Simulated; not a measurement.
SrTe (rock salt, space group No. 225) at seven volumes, plane-wave PAW LDA, scaled uniformly. One row is withheld.

| V (Å³/atom) | P (GPa) |
|---|---|
| 31.615 | 4.53 |
| 32.657 | 2.78 |
| 33.699 | 1.28 |
| 34.741 | 0.00 |
| 35.783 | -1.09 |
| 36.826 | ? |
| 37.868 | -2.82 |

Fit the shown pressures and predict the withheld one.

P = (3/2)B₀(x^(7/2) − x^(5/2))[1 + (3/4)(B′ − 4)(x − 1)] with x = (V₀/V)^(2/3). Least squares on the six rows gives V₀ = 34.743 Å³/atom, B₀ = 39.3 GPa, B′ = 4.24. At V = 36.826, x = 0.9619 and P = -2.02 GPa. The run itself gave -2.02 GPa.

Space group Fm-3m (rock salt). Symmetry was held in the LDA relaxation. Scalar-relativistic: spin–orbit coupling is off unless named, which matters more the heavier the elements.

Potentials: the later of the program's two PAW sets.
